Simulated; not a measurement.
Mo3Ir (Cu3Au type), relaxed with PBE (plane waves, PAW): a = 3.9536 Å, b = 3.9536 Å, c = 3.9536 Å, α = 90.00°, β = 90.00°, γ = 90.00°.

- ΔH_f (eV/atom) = -0.01
- B₀ by P(V) fit (GPa) = 274

Q: The same phase is relaxed and computed with r²SCAN in the same code. What are the cell and these values now?

A: a = b = c = 3.937 Å, α = β = γ = 90.00°.

- ΔH_f (eV/atom) = 0.01
- B₀ by P(V) fit (GPa) = 291

Constructed cells (a structure type filled with these elements, in neither database checked): Mo3Ir, Cu3Au type. All cells were relaxed under the symmetry of their starts (and spin orders); stability against distortions was not tested throughout. Named crystals with no word on spin ran without spin polarisation. Spin–orbit coupling is left out wherever it is not named.

Potentials: the earlier of the program's two PAW sets. The files were generated under PBE; for other functionals the program regenerates the frozen cores, and for LDA and PBEsol the local potential too.

The program is a plane-wave DFT code.

Formation energies count from the lowest solids of the elements computed at the same level, not from gases.
